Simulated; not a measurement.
Cu3Pd:
```xyz
4
Lattice="3.6127 0.0000 0.0000 0.0000 3.6127 0.0000 0.0000 0.0000 3.6127" Properties=species:S:1:pos:R:3 pbc="T T T"
Cu     0.0000     1.8063     1.8063
Cu     1.8063     0.0000     1.8063
Cu     1.8063     1.8063     0.0000
Pd     0.0000     0.0000     0.0000
```

Relaxed with LDA. Special points in fractions of this cell's reciprocal vectors: Γ (0.000, 0.000, 0.000); X (0.000, 0.500, 0.000); M (0.500, 0.500, 0.000); R (0.500, 0.500, 0.500).

Q: List the band energies nearest the Fermi level at these points for DFT-LDA with PAW potentials.

A: In eV from the Fermi level; about four levels below and three above (degenerate sets whole), none deeper than 8.9 eV; … stands for higher levels left out; points with the same levels are listed once.

```json
[
 {"k": "Γ", "below": "-0.83 -0.83 -0.37 -0.37 -0.37", "above": "2.03 2.03 2.03"},
 {"k": "X", "below": "-1.58 -1.23 -1.23 -0.39", "above": "7.24 7.24 7.46 7.46"},
 {"k": "M", "below": "-2.01 -1.97 -1.68 -1.68", "above": "0.07 0.07 1.23"},
 {"k": "R", "below": "-0.74 -0.74 -0.29 -0.29 -0.29", "above": "…"}
]
```

Space group Pm-3m (Cu3Au type). The workflow started from a Materials Project entry (that database holds measured and hypothetical structures alike); the Crystallography Open Database files this formula in space group No. 221, but the cells were not matched. Whether it is the stable phase at ambient conditions was not checked. Symmetry was held in the LDA relaxation; whether a distortion lowers the energy is not shown. No spin polarisation was allowed. Spin–orbit coupling is left out wherever it is not named.

Potentials: the later of the program's two PAW sets.
